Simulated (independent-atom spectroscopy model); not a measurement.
# Ce₂Si₅Ni₃: electron backscattering and penetration

Material: Ce₂Si₅Ni₃, density 6.361 g/cm³ (from a DFT-relaxed cell). Monte Carlo simulation with 6000 electron tracks, free-atom Dirac elastic cross sections and the Joy-Luo stopping power; no straggling, secondaries or channelling.

Input settings:

```yaml
task: "sem"
elements: ["Ce", "Si", "Ni"]
counts: [2, 5, 3]
density: 6.361   # g/cm^3
beam_energy: [2, 15, 50]   # keV
tilt: 0   # deg
```

Beam tilt 0° from the normal.

```csv
beam (keV),backscatter coefficient,mean exit energy / beam energy,depth holding 99 % of tracks (nm),median deposition depth (nm),radius holding 90 % of exits (nm)
2,0.32,0.69,41,13,19
15,0.33,0.71,890,270,490
50,0.33,0.71,6500,2000,3700
```

Run: 2.8 s of CPU time on 1 thread of Intel(R) Xeon(R) Processor @ 2.60GHz (shared host), peak memory 0.87 GiB.
